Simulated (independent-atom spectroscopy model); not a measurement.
Calculated for a thin film: kinematic factor at the mean atomic weight, Rutherford cross section in the laboratory frame with L'Ecuyer screening, area = atoms × cross section. Energy loss, isotope splitting and nuclear resonances are left out, resolution is ideal, and atoms about as light as the ion give no peak. Conditions: 2 MeV ⁴He ions, scattering angle 165°.

Q: Every element of the compound shows at least one peak. Which elements are present, and in what ratio?

```tsv
energy (keV)	relative intensity
732	22.6
1001	3.3
1200	24.9
1697	100.0
```

In this model the signal per atom, relative to the largest, is 0.0323 for the peak at 732, 0.0652 for the peak at 1001, 0.125 for the peak at 1200, 1.00 for the peak at 1697.

A: NaMo₂P₄O₁₄. Assignments: 732 O, 1001 Na, 1200 P, 1697 Mo. Intensity over signal per atom gives O 22.6/0.0323 ≈ 700, Na 3.3/0.0652 ≈ 50, P 24.9/0.125 ≈ 200, Mo 100.0/1.00 ≈ 100, in the ratio 14 : 1 : 4 : 2.
